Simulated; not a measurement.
Li2S (anti-fluorite, Fm-3m) at seven volumes, plane-wave PAW PBE, scaled uniformly. One row is withheld.

```csv
V (Å³/atom),P (GPa),gap on the k-mesh (eV)
14.086,4.60,3.32
14.550,2.84,3.35
15.014,1.32,3.37
15.479,0.00,3.39
15.943,-1.13,3.41
16.407,-2.12,3.42
16.872,?,?
```

Question: Fit the shown pressures and predict the withheld one.

Answer: P = (3/2)B₀(x^(7/2) − x^(5/2))[1 + (3/4)(B′ − 4)(x − 1)] with x = (V₀/V)^(2/3). Least squares on the six rows gives V₀ = 15.480 Å³/atom, B₀ = 40.7 GPa, B′ = 3.82. At V = 16.872, x = 0.9442 and P = -2.97 GPa. The run itself gave -2.97 GPa.

Question: Do the same for the gap.

Answer: A parabola in y = ln(V/V₀) gives E_g = 3.39 + (0.6)y + (-2)y² eV; at y = 0.0861 that is 3.43 eV. The run gave 3.44 eV.

The PBE relaxation kept the symmetry of its start.

Potentials: the later of the program's two PAW sets.
